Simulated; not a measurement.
Formation energies at 0 K from plane-wave PAW PBE, against the elements in the same set-up, with no fitted corrections:

```
phase                                                     ΔH_f (eV/atom)
--------------------------------------------------------  --------------
Si2Mo, Fddd (Si on 16f, Mo on 8a)                                 -0.417
SiMo3, A15 (Cr3Si type)                                           -0.323
Si3Mo5, I4/mcm (Si on 8h, Si on 4a, Mo on 16k, Mo on 4b)          -0.400
```

Problem. Is Si3Mo5, I4/mcm (Si on 8h, Si on 4a, Mo on 16k, Mo on 4b) stable against these phases and the elements?

Solution. The lowest competing mixture is 0.70 SiMo3 + 0.30 Si2Mo (fractions of atoms) at -0.351 eV/atom, so it lies 49 meV/atom below it and is stable within this set. The ambient phase of MoSi2 (tetragonal, C11b type) is not among these rows. It lies lower in energy than the Fddd cell, so the margin against the real competing phases is smaller.

Constructed cells (a structure type filled with these elements, in neither database checked): Si2Mo, Fddd (Si on 16f, Mo on 8a). Not the usual ambient phase: Si2Mo, Fddd (Si on 16f, Mo on 8a). Standing as an ambient phase not checked: Si3Mo5, I4/mcm (Si on 8h, Si on 4a, Mo on 16k, Mo on 4b). All cells were relaxed under the symmetry of their starts (and spin orders); stability against distortions was not tested throughout. Rows with no word on spin ran without spin polarisation. Spin–orbit coupling is left out wherever it is not named.

Potentials: the later of the program's two PAW sets.

Formation energies count from the lowest solids of the elements computed at the same level, not from gases.
